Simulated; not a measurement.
SnH2 as a free-standing sheet: computed properties

SnH₂:
```xyz
3
Lattice="3.5741 0.0000 0.0000 -1.7871 3.0953 0.0000 0.0000 0.0000 30.0000" Properties=species:S:1:pos:R:3 pbc="T T F"
H      0.0000     2.0635    14.1860
Sn     0.0000     0.0000    15.0000
H      1.7871     1.0318    15.8140
```
Free-standing layer in the xy plane with vacuum along z and no interaction between images.

Method: r²SCAN+D4 (plane waves, PAW). Lattice and atoms are relaxed at this level; other levels are named.

### Structure

In-plane lattice: a = 3.574 Å
Distance between the outermost nuclei: 1.63 Å

### Electronic structure

- Electronic character = metallic
- Work function = 3.50 eV
- Gap with spin–orbit coupling = none

Space group P-3m1 (1T). The layer was typed in or built on a layer type; whether it exists free-standing was not checked. The r²SCAN+D4 relaxation kept the symmetry of its start; whether a distortion lowers the energy is not shown. Scalar-relativistic: spin–orbit coupling is off unless named, which matters more the heavier the elements.

Potentials: the later of the program's two PAW sets.
